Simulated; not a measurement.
## r2SCAN volumes against measured ones

Plane waves and PAW to 500 eV, scalar-relativistic (no spin–orbit coupling). k-meshes: ThB6 6×6×6, ThSi2Os2 8×8×8, ThSi2Pd2 8×8×8, ThSi2Rh2 8×8×8. Gaussian smearing of 0.05 eV, spin: none. Each cell was relaxed to zero pressure and fitted.

```tsv
compound	space group	measured volume (Å³/atom)
ThB6	Pm-3m	9.80
ThSi2Os2	I4/mmm	17.22
ThSi2Pd2	I4/mmm	17.39
ThSi2Rh2	I4/mmm	16.75
```

Q: How far off is r2SCAN?

A: 
```tsv
compound	computed V0 (Å³/atom)	error (%)	B0 (GPa)
ThB6	9.90	+1.1	202
ThSi2Os2	17.41	+1.1	189
ThSi2Pd2	17.84	+2.6	151
ThSi2Rh2	17.05	+1.8	177
```

Over these 4 crystals the mean error is +1.6 % and the mean absolute one 1.6 %. The measured cells are mostly at room temperature, the calculation at zero kelvin without zero-point motion; part of the error can come from the PAW datasets, made for PBE, and from the spin–orbit coupling left out. Runs with a U, poor fits and states in doubt are left out.

Caveats: the cell was built from a structure type's sites at the measured volume.

Wall time of the runs, where recorded: r2SCAN relaxation (6 runs, 7 atoms), 1.7 to 2.3 s each; r2SCAN fixed-volume relaxation (18 runs, 5 atoms), 7.2 to 15 s each. They ran on 8 threads of Arm Neoverse V1 or Arm Neoverse V2. Each time covers all that its run computed. The hosts were shared, so the times are rough. The program was a development build.
